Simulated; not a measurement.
hypothetical SnO2 (space group P4_2/nmc)

```
SnO2
1.0
    3.55777     0.00000     0.00000
    0.00000     3.55777     0.00000
    0.00000     0.00000     5.40266
Sn O
2 4
Direct
  0.00000   0.00000   0.00000
  0.50000   0.50000   0.50000
  0.00000   0.50000   0.18202
  0.00000   0.50000   0.68202
  0.50000   0.00000   0.31798
  0.50000   0.00000   0.81798
```

The slice is a (001) plane (indices of the conventional cell) through the point (0.000, 0.500, 0.682) (fractional), spanned by u = [100] and v = [010] in vectors of this cell: u (3.56 Å) and v (3.56 Å, at 90° to u). It covers one period; positions are fractions (u, v).

Level of theory: PBEsol (plane waves to 420 eV, PAW, scalar-relativistic). k mesh 9×9×6. These are valence fields of a PAW run, semicore shells included where kept as valence: close to a nucleus they are smooth pseudo fields. SnO2 was placed on the given prototype; in this space group it isn't among the measured cells at hand, so it is a hypothetical phase, unless it forms under other conditions; the measured ambient cells at hand have space group No. 136. SnO2 was relaxed with its symmetry unable to fall.

Three fields on this plane, each scaled to ten steps between its own extremes (0 low, 9 high; the total valence density on a logarithmic scale, the potential cut 8 eV below its top; x marks points blanked near nuclei; v = 0 in the bottom row):

Map A
```
|xxxxxx9877788877789xxxxx|
|xxxxxx9777778777779xxxxx|
|xxxxxx8766677766678xxxxx|
|xxxxx876556666655678xxxx|
|xxxx87555566666555578xxx|
|x98765445566666554456789|
|666544445677777654444566|
|444333345788888754333344|
|22222235689xxx9865322222|
|1111124578xxxxx875421111|
|000012467xxxxxxx76421000|
|000012467xxxxxxx76421000|
|000012467xxxxxxx76421000|
|1111124578xxxxx875421111|
|22222235689xxx9865322222|
|444333345788888754333344|
|666544445677777654444566|
|x98765445566666554456789|
|xxxx87555566666555578xxx|
|xxxxx876556666655678xxxx|
|xxxxxx8766677766678xxxxx|
|xxxxxx9777778777779xxxxx|
|xxxxxx9877788877789xxxxx|
|xxxxxxx87788888778xxxxxx|
```

Map B
```
|xxxxxx7421222221247xxxxx|
|xxxxxx6321122211236xxxxx|
|xxxxxx5211111111125xxxxx|
|xxxxx632111111111236xxxx|
|xxxx74210111111101247xxx|
|x98642001122222110024689|
|775310001245554210001357|
|432100012567876521000123|
|11000002479xxx9742000001|
|0000001368xxxxx863100000|
|000000247xxxxxxx74200000|
|000001257xxxxxxx75210000|
|000000247xxxxxxx74200000|
|0000001368xxxxx863100000|
|11000002479xxx9742000001|
|432100012567876521000123|
|775310001245554210001357|
|x98642001122222110024689|
|xxxx74210111111101247xxx|
|xxxxx632111111111236xxxx|
|xxxxxx5211111111125xxxxx|
|xxxxxx6321122211236xxxxx|
|xxxxxx7421222221247xxxxx|
|xxxxxxx42122222124xxxxxx|
```

Map C
```
|xxxxxx2000000000002xxxxx|
|xxxxxx3200000000023xxxxx|
|xxxxxx4310000000134xxxxx|
|xxxxx664310000013466xxxx|
|xxxx77764321112346777xxx|
|x88898876544344567889888|
|999999887765556778899999|
|999999998776667789999999|
|99999999887xxx7889999999|
|9999999988xxxxx889999999|
|999999998xxxxxxx89999999|
|999999998xxxxxxx89999999|
|999999998xxxxxxx89999999|
|9999999988xxxxx889999999|
|99999999887xxx7889999999|
|999999998776667789999999|
|999999887765556778899999|
|x88898876544344567889888|
|xxxx77764321112346777xxx|
|xxxxx664310000013466xxxx|
|xxxxxx4310000000134xxxxx|
|xxxxxx3200000000023xxxxx|
|xxxxxx2000000000002xxxxx|
|xxxxxxx00000000000xxxxxx|
```

Question: Assign the maps to these fields: electron localisation function (ELF); valence electron density; electrostatic potential energy of an electron, from the cell's mean.

Answer: A is the valence electron density; B is the electron localisation function (ELF); C is the electrostatic potential energy of an electron, from the cell's mean.
